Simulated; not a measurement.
Input file for the program:

Input:
```yaml
crystal:
  lattice:
    - [4.3440678714, 0.0, 0.0]
    - [-2.1720339357, 3.7620731324, 0.0]
    - [0.0, 0.0, 8.3925764428]
  atoms:
    - { symbol: B, position: [0.7702273458, 0.6026513745, 0.7752939345] }
    - { symbol: B, position: [0.3973486255, 0.1675759713, 0.1086272678] }
    - { symbol: B, position: [0.8324240287, 0.2297726542, 0.4419606012] }
    - { symbol: B, position: [0.6026513745, 0.7702273458, 0.2247060655] }
    - { symbol: B, position: [0.1675759713, 0.3973486255, 0.8913727322] }
    - { symbol: B, position: [0.2297726542, 0.8324240287, 0.5580393988] }
    - { symbol: O, position: [0.1439029113, 0.5458881912, 0.4619787375] }
    - { symbol: O, position: [0.4541118088, 0.5980147201, 0.7953120708] }
    - { symbol: O, position: [0.4019852799, 0.8560970887, 0.1286454041] }
    - { symbol: O, position: [0.5458881912, 0.1439029113, 0.5380212625] }
    - { symbol: O, position: [0.5980147201, 0.4541118088, 0.2046879292] }
    - { symbol: O, position: [0.8560970887, 0.4019852799, 0.8713545959] }
    - { symbol: O, position: [0.0, 0.8401942338, 0.6666666667] }
    - { symbol: O, position: [0.1598057662, 0.1598057662, 0.0] }
    - { symbol: O, position: [0.8401942338, 0.0, 0.3333333333] }
kpoints:
  mp_grid: { grid: [7, 7, 4] }
  band_path:
    path:
      - [[0.0, 0.0, 0.0], [0.5, 0.0, 0.0], [0.3333333333, 0.3333333333, 0.0], [0.0, 0.0, 0.0], [0.0, 0.0, 0.5], [0.5, 0.0, 0.5], [0.3333333333, 0.3333333333, 0.5], [0.0, 0.0, 0.5]]  # Γ-M-K-Γ-A-L-H-A
      - [[0.5, 0.0, 0.5], [0.5, 0.0, 0.0]]  # L-M
      - [[0.3333333333, 0.3333333333, 0.5], [0.3333333333, 0.3333333333, 0.0]]  # H-K
      - [VBM, CBM]
    npoints: 7
hamiltonian:
  xc: r2scan
  pseudopotentials: { kind: paw }
scf:
  n_extra_bands: 30
  convergence: { dr2_threshold: 0.0000000001 }
  occupations: { method: fixed }
checkpoint: { write: static.run }
output:
  forces: true
  stress: true
  eigenvalues: true
  cutoff_correction: 700 eV
  dos:
    e_range: [-15.0, 12.0]
    de: 0.05
    nscf_kmesh: { grid: [11, 11, 5] }
    projected: { site_lists: { cell: [B, O] } }
```

Output (shortened):

```
Pseudopotential: B, paw, valence charge 3
Pseudopotential: O, paw, valence charge 6
Functional definition: r2SCAN
Crystal: 15 atoms, lattice volume = 137.157 Å³
Basis set: ecut = 500 eV, 3469 PW (Γ), exchange–correlation on 128×128×256 points (64 copies of the dense FFT grid, shifted against one another)
Bands: 66, of which v1, the nominal top of the filled ones, is band 36 counted from 1 (35 counted from 0)
Symmetry: 6 space group operations
Space group: P3121 (ITA 152), of the structure as read, at distance tolerance 5.2e-5 Å
k-points: 28 of 196 (time reversal used)
SCF iter   1: F=—  HF=-6070.820289 eV  |F-HF|=—  |Δ(HF+E_count)|=         —  Δρ=9.33e-3  dr2=9.64e-2  dr2_τ=1.92e0  ethr=1.77e-3  ⟨swp⟩=5.0  Hψ=6495  notcnv=0  defer=783
preconditioner: auto → Resta (q_TF=auto, 2.450 Å⁻¹)
SCF iter   2: F=—  HF=-6071.327723 eV  |F-HF|=—  |Δ(HF+E_count)|=   5.07e-1  Δρ=5.76e-3  dr2=2.55e-2  dr2_τ=2.18e-3  ethr=1.34e-4  ⟨swp⟩=2.0  Hψ=3194  notcnv=0  defer=782
SCF iter   3: F=—  HF=-6071.325303 eV  |F-HF|=—  |Δ(HF+E_count)|=   2.42e-3  Δρ=6.97e-4  dr2=3.80e-4  dr2_τ=3.00e-4  ethr=3.54e-5  ⟨swp⟩=2.0  Hψ=1998  notcnv=0  defer=783
SCF iter   4: F=—  HF=-6071.325490 eV  |F-HF|=—  |Δ(HF+E_count)|=   1.88e-4  Δρ=2.71e-4  dr2=4.99e-5  dr2_τ=1.18e-5  ethr=5.28e-7  ⟨swp⟩=2.0  Hψ=2304  notcnv=0  defer=783
SCF iter   5: F=—  HF=-6071.325491 eV  |F-HF|=—  |Δ(HF+E_count)|=   5.21e-7  Δρ=9.85e-5  dr2=6.38e-6  dr2_τ=1.23e-6  ethr=6.92e-8  ⟨swp⟩=2.0  Hψ=2188  notcnv=0  defer=645
SCF iter   6: F=—  HF=-6071.325714 eV  |F-HF|=—  |Δ(HF+E_count)|=   2.23e-4  Δρ=3.54e-5  dr2=9.44e-7  dr2_τ=6.39e-8  ethr=8.86e-9  ⟨swp⟩=2.9  Hψ=2484  notcnv=0  defer=610
SCF iter   7: F=—  HF=-6071.325714 eV  |F-HF|=—  |Δ(HF+E_count)|=   7.12e-7  Δρ=6.38e-6  dr2=3.05e-8  dr2_τ=2.71e-9  ethr=1.31e-9  ⟨swp⟩=2.0  Hψ=2003  notcnv=0  defer=610
SCF iter   8: F=—  HF=-6071.325715 eV  |F-HF|=—  |Δ(HF+E_count)|=   2.60e-8  Δρ=7.08e-7  dr2=5.22e-10  dr2_τ=3.08e-11  ethr=4.24e-11  ⟨swp⟩=2.0  Hψ=2247  notcnv=0  defer=610
SCF iter   9: F=-6071.325715 eV  HF=-6071.325715 eV  |F-HF|=5.46e-12  |Δ(HF+E_count)|=  2.52e-10  Δρ=1.16e-7  dr2=1.34e-11  dr2_τ=1.77e-12  ethr=1.00e-12  ⟨swp⟩=13.3  Hψ=11755  notcnv=0
SCF 1 converged in 9 iterations: F = -6071.325715 eV  dr2 = 1.34e-11
NSCF: frozen V_eff on 34 k-points
NSCF: frozen V_eff on 34 k-points
NSCF: frozen V_eff on 34 k-points
NSCF: frozen V_eff on 34 k-points
NSCF: frozen V_eff on 34 k-points
NSCF: frozen V_eff on 19 k-points
NSCF: frozen V_eff on 4 k-points
NSCF: frozen V_eff on 24 k-points
NSCF: frozen V_eff on 12 k-points
NSCF: frozen V_eff on 20 k-points
NSCF: frozen V_eff on 10 k-points
NSCF: frozen V_eff on 20 k-points
NSCF: frozen V_eff on 10 k-points
NSCF: frozen V_eff on 74 k-points
NSCF: frozen V_eff on 68 k-points
SCF converged after 9 iterations
Free energy (F): -6071.325715 eV
Harris-Foulkes:  -6071.325715 eV  (|F-HF|=5.46e-12)
Internal energy: -6071.325715 eV  (E = F + TS)
E sigma→0 (E₀):  -6071.325715 eV
Estimated correction to a cutoff of 700 eV: -0.043475 eV
Fermi energy:    2.143099 eV
--- Per-component energies (eV) ---
  E_band       = -375.126372
  E_kinetic    = 1894.940884
  E_local      = -4116.273072  (includes V_loc(G=0)·N_el)
  E_nonlocal   = 499.083656
  E_hartree    = 1413.736563
  E_xc         = -842.431547
  E_vxc        = -1193.259027  (∫ρ·V_xc dr)
  E_paw        = -1930.792937  (= ΣΔE_a)
  E_vpaw       = -362.848318  (= ΣTr[D̂ρ^β])
  E_aug_tail   = 0.009588  (compensation charges beyond the density's cutoff)
  E_vtau       = 75.746655  (kinetic-family band-sum trace: ∫τ·v_τ [+ j·A + Jᵃ·Aᵃ] dr)
  E_ewald      = -2989.200729
  E_core_change = -0.398121  (= ΣΔE_core)
  E_smearing   =  0.000000  (= −TS)
  E_closure    = 0.000000  (closes the sum)
  Σ components = -6071.325715   (vs F -6071.325715, Δ=0.00e0)
  [band-id]    e_kinetic+e_local+e_nonlocal+2·e_hartree+e_vxc+e_vpaw+e_augmentation_tail+e_vtau = -375.126509   (vs E_band -375.126372, Δ=-1.38e-4)
--- Forces (eV/Å), atoms counted from 1 ---
  atom   1  B     -0.00093145    -0.00263092     0.00251068
  atom   2  B      0.00274417     0.00050880     0.00251068
  atom   3  B     -0.00181272     0.00212212     0.00251068
  atom   4  B     -0.00181272    -0.00212212    -0.00251068
  atom   5  B     -0.00093145     0.00263092    -0.00251068
  atom   6  B      0.00274417    -0.00050880    -0.00251068
  atom   7  O     -0.00138128    -0.00086420    -0.00015797
  atom   8  O      0.00143906    -0.00076412    -0.00015797
  atom   9  O     -0.00005778     0.00162833    -0.00015797
  atom  10  O     -0.00005778    -0.00162833     0.00015797
  atom  11  O     -0.00138128     0.00086420     0.00015797
  atom  12  O      0.00143906     0.00076412     0.00015797
  atom  13  O     -0.00096694     0.00167478     0.00000000
  atom  14  O     -0.00096694    -0.00167478     0.00000000
  atom  15  O      0.00193387     0.00000000     0.00000000
  max |Σ_I F_I| component: 6.98e-17 eV/Å
--- Stress (GPa, compression-positive) ---
       -0.001161       0.000000       0.000000
        0.000000      -0.001161       0.000000
        0.000000       0.000000      -0.019750
  P = ⅓ Tr σ = -0.0074 GPa (-0.074 kbar)
--- Band table (eV; the first three rows and the last of 28) ---
  k-point 0: bands = ["-18.8195", "-18.1573", "-18.1573", "-16.7709", "-16.7709", "-16.3165", "-16.3165", "-16.3082", "-16.2665", "-6.7318", "-6.1156", "-6.1156", "-4.9337", "-4.9337", "-4.1305", "-4.1097", "-3.4175", "-3.4175", "-1.6612", "-1.6612", …
  k-point 1: bands = ["-18.7730", "-18.4251", "-17.8755", "-17.0152", "-16.5554", "-16.3191", "-16.3130", "-16.3123", "-16.2951", "-6.6921", "-6.3772", "-5.8215", "-5.1399", "-4.7531", "-4.3647", "-3.8591", "-3.4750", "-3.4180", "-2.0213", "-1.1908", …
  k-point 2: bands = ["-18.6376", "-18.6376", "-17.7129", "-17.1641", "-16.3964", "-16.3964", "-16.3200", "-16.3092", "-16.3092", "-6.5731", "-6.5731", "-5.6257", "-5.2981", "-4.5727", "-4.5727", "-3.6274", "-3.6274", "-3.4252", "-2.1553", "-0.9012", …
  k-point 27: bands = ["-18.1595", "-17.9406", "-17.7020", "-17.3093", "-17.1277", "-16.8549", "-16.4465", "-16.4414", "-16.3714", "-6.5139", "-6.0769", "-5.8647", "-4.8641", "-4.5930", "-4.1507", "-3.6371", "-3.1148", "-3.0605", "-2.1283", "-1.9112", …
```

Cost: around 7 core-minutes (rough) on shared cores.

Space group P3_121. The workflow started from a Materials Project entry (that database holds measured and hypothetical structures alike); the Crystallography Open Database files this formula in space group No. 152, but the cells were not matched. Its standing as an ambient phase is unchecked. Symmetry was held in the r²SCAN relaxation; whether a distortion lowers the energy is not shown.

Potentials: the later of the program's two PAW sets.

The program is a plane-wave DFT code.
